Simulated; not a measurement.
The relaxed structure here is a generated cell of GaP: the first start was made by placing the elements on the sites of a structure type, and the end was not matched to a known phase here, so it may be hypothetical. Known forms of GaP include space group No. 216.

A relaxed structure of GaP. Computed with PBE (plane waves to 420 eV, PAW, scalar-relativistic).

```
CELL_PARAMETERS angstrom
      5.01172     0.00000     0.00000
      0.00000     5.01172     0.00000
      0.00000     0.00000     7.06098
ATOMIC_POSITIONS crystal
  Ga 0.75000 0.75000 0.25000
  Ga 0.25000 0.25000 0.25000
  Ga 0.25000 0.75000 0.75000
  Ga 0.75000 0.25000 0.75000
  P  0.00000 0.50000 0.45687
  P  0.50000 0.00000 0.54313
  P  0.00000 0.50000 0.95687
  P  0.50000 0.00000 0.04313
```

### Question
Determine the symmetry and give the standard cell with its independent sites.

### Answer
Space group P4₂/ncm, origin choice 1 (No. 138); a = b = 5.012 Å, c = 7.061 Å, α = β = γ = 90.00°

```json
[
 {"atom": "Ga", "site": "4c", "symmetry": "..2/m", "x": "0.2500", "y": "0.2500", "z": "0.2500"},
 {"atom": "P", "site": "4e", "symmetry": "2.mm", "x": "0.5000", "y": "0.0000", "z": "0.0431"}
]
```

### Question
Give the shortest distances between elements (the closest pairs, up to four, under 3.6 Å).

### Answer
Ga–P 2.30 Å; P–P 3.53 Å; Ga–Ga 3.54 Å.

| Quantity | Value |
|---|---|
| Volume per atom | 22.17 Å³ |
| Band gap | zero (metallic) |
| Density of states at the Fermi level | about 0.19 states/eV/atom (0.05 eV Fermi–Dirac broadening, 9×9×7 k-mesh) |

No spin polarisation in the result.

The run could not lose the symmetry of its start: the end is stationary, and may be a saddle point rather than a minimum.

It was reached from a disturbed copy of a P4₂/mmc (No. 131) cell, against which it lies -0.03 eV/atom.
